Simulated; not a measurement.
# TiCo2: constraining the magnetisation

We look at TiCo2: a measured crystal structure (space group Fd-3m), with 6 atoms per cell. Source: COD entry 1525441, which need not be the ambient phase.

```yaml
crystal:
  lattice:
    - [0.00000, 3.35200, 3.35200]
    - [3.35200, 0.00000, 3.35200]
    - [3.35200, 3.35200, 0.00000]
  atoms:
    - { symbol: Co, position: [0.12500, 0.12500, 0.12500] }
    - { symbol: Co, position: [0.62500, 0.12500, 0.12500] }
    - { symbol: Co, position: [0.12500, 0.12500, 0.62500] }
    - { symbol: Co, position: [0.12500, 0.62500, 0.12500] }
    - { symbol: Ti, position: [0.50000, 0.50000, 0.50000] }
    - { symbol: Ti, position: [0.75000, 0.75000, 0.75000] }
```

Atoms are numbered from 1 in the order listed.

Method: DFT, PBE, PAW, plane waves, scalar-relativistic.

```
Plane-wave cutoff : 420 eV
k-point mesh      : 6×6×6 (Γ-centred)
Occupations       : Gaussian smearing, 0.1 eV
Valence electrons : 92
```

Moments by site are taken inside atomic spheres; the rest lies between them.

For a metal this mesh leaves errors of several meV/atom.

Each run fixes N↑ − N↓ and starts with that moment spread in parallel over the Co, Ti atoms; no search for lower states follows. F is the free energy per cell, and F(lowest) that of the lowest run, the runs with a free moment included. Each row is one local solution, which need not be the lowest state at that M. The run at M = 0 starts without moments and gives the spin-unpolarised solution; a state with cancelling moments wasn't tried, and may lie lower. The program warns that the SCF threshold is loose for stress, so pressures can be off by 0.1 GPa or more.

The run at M = 4.20 μB took 9.2 s on 2 threads of Arm Neoverse V1, with other jobs on the host, peak memory 0.43 GiB.

| fixed M (μB/cell) | F − F(lowest) (meV/cell) | moments of Co1 Co2 Co3 Co4 Ti5 Ti6 (μB) | absolute moment (μB) | pressure (GPa) |
| --- | --- | --- | --- | --- |
| 0.00 | 25 | 0.00 0.00 0.00 0.00 0.00 0.00 | 0.00 | -5.7 |
| 1.05 | 20 | 0.38 0.38 0.38 0.38 -0.16 -0.16 | 1.99 | -5.3 |
| 2.10 | 2 | 0.76 0.76 0.76 0.76 -0.33 -0.33 | 4.01 | -3.7 |
| 3.15 | 29 | 0.99 0.99 0.99 0.99 -0.29 -0.29 | 4.83 | -2.3 |
| 4.20 | 136 | 1.18 1.18 1.18 1.18 -0.18 -0.18 | 5.35 | -0.7 |
| 5.25 | 306 | 1.29 1.29 1.29 1.29 0.07 0.07 | 5.47 | 0.4 |
| 6.30 | 550 | 1.40 1.40 1.40 1.40 0.30 0.30 | 6.42 | 2.0 |
| 7.35 | 868 | 1.53 1.53 1.53 1.53 0.51 0.51 | 7.44 | 4.0 |
| 8.40 | 1249 | 1.66 1.66 1.66 1.66 0.70 0.70 | 8.47 | 6.3 |

The lowest fixed-moment run is the one at M = 2.10 μB (2 meV). With the constraint released: “parallel moments scaled by 0.1, free total moment [Co1 0.30, Co2 0.30, Co3 0.30, Co4 0.30, Ti5 0.10, Ti6 0.10 μB]” ends at 2.32 μB, 0 meV; “parallel moments, free total moment [Co1 3.00, Co2 3.00, Co3 3.00, Co4 3.00, Ti5 1.00, Ti6 1.00 μB]” ends at 2.32 μB, 0 meV. No free run was started from opposed moments. 
